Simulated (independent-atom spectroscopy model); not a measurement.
X-ray reflectivity of SnO₂ / Au / Ni / TiO₂ / GaN

Calculated: specular X-ray reflectivity by Parratt recursion with Névot-Croce roughness and Henke factors; no beam divergence or background; θ is the grazing angle of incidence, not 2θ. Photon energy 8047.8 eV; layers from the top.

```
layer  density (g/cm³)  thickness (nm)  roughness of its top (nm)
 SnO₂             6.49            4.42                       0.27
   Au            18.89             8.3                       0.49
   Ni             7.77            4.18                       0.14
 TiO₂             4.03            7.84                       0.65
  GaN             6.15       substrate                       0.85
```

(θ (°), log₁₀ R): (0.090, -0.02), (0.130, -0.02), (0.170, -0.03), (0.210, -0.04), (0.250, -0.05), (0.290, -0.07), (0.330, -0.09), (0.370, -0.11), (0.410, -0.14), (0.450, -0.20), (0.490, -0.30), (0.530, -0.46), (0.570, -0.71), (0.610, -1.02), (0.650, -1.36), (0.690, -1.68), (0.730, -2.02), (0.770, -2.43), (0.810, -2.92), (0.850, -2.58), (0.890, -2.08), (0.930, -1.83), (0.970, -1.77), (1.010, -1.84), (1.050, -2.04), (1.090, -2.38), (1.130, -2.89), (1.170, -3.62), (1.210, -3.29), (1.250, -2.87), (1.290, -2.70), (1.330, -2.70), (1.370, -2.83), (1.410, -3.07), (1.450, -3.38), (1.490, -3.67), (1.530, -3.74), (1.570, -3.65), (1.610, -3.59), (1.650, -3.65), (1.690, -3.87), (1.730, -4.42), (1.770, -5.90), (1.810, -4.31), (1.850, -3.78), (1.890, -3.51), (1.930, -3.39), (1.970, -3.37), (2.010, -3.46), (2.050, -3.66), (2.090, -4.03), (2.130, -4.76), (2.170, -5.78), (2.210, -4.52), (2.250, -4.13), (2.290, -3.99), (2.330, -3.98), (2.370, -4.08), (2.410, -4.28), (2.450, -4.57)

The reflectivity stays below one half from 0.53° on. Away from its ends the grid shows 5 minima deeper than 0.02 in log₁₀ R, and log₁₀ R is -4.6 at 2.45°.
